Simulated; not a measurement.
## CuCl: computed property card

CuCl:
```xyz
6
Lattice="3.8809 0.0000 0.0000 -1.9404 3.3609 0.0000 0.0000 0.0000 9.1412" Properties=species:S:1:pos:R:3 pbc="T T T"
Cu     0.4876     0.8446     4.5706
Cu     2.9056     0.0000     7.6176
Cu    -1.4528     2.5163     1.5235
Cl     1.0584     1.8332     0.0000
Cl     1.7640     0.0000     3.0471
Cl    -0.8820     1.5277     6.0941
```

Space group P3_121 (No. 152); conventional cell a = b = 3.8809 Å, c = 9.1412 Å, α = β = 90.00°, γ = 120.00°.

Method: DFT-PBE+D3(BJ) with PAW potentials. Geometry: relaxed at this level of theory. Other levels are named where they apply.

Cell and energy:

Volume per atom: 19.87 Å³
Density: 4.14 g/cm³
Formation energy from the elements (no fitted shifts): -0.24 eV/atom

Electronic structure:

* **Band gap**: 1.83 eV (indirect)
* **Valence-band maximum**: at H
* **Conduction-band minimum**: at Γ
* **Smallest direct gap on the standard path**: 2.05 eV
* **Electron effective mass**: 0.48, 0.76, 0.76 mₑ (principal values)
* **Hole effective mass**: 1.1, 3.2, 3.2 mₑ (principal values)

Magnetism:

- Magnetic order = non-magnetic (starting moments vanished)

The start of the workflow was typed in or built on a structure type; neither database checked (COD, Materials Project) lists it. It is not the phase usual at ambient conditions (space group No. 216). The cell was relaxed with PBE+D3(BJ) under the symmetry of its start; whether a distortion lowers the energy is not shown. The workflow began spin-polarised and lost its moments. The references are the lowest solids computed at this level, not always the standard phases (solids in place of the gases).

Potentials: the later of the program's two PAW sets.
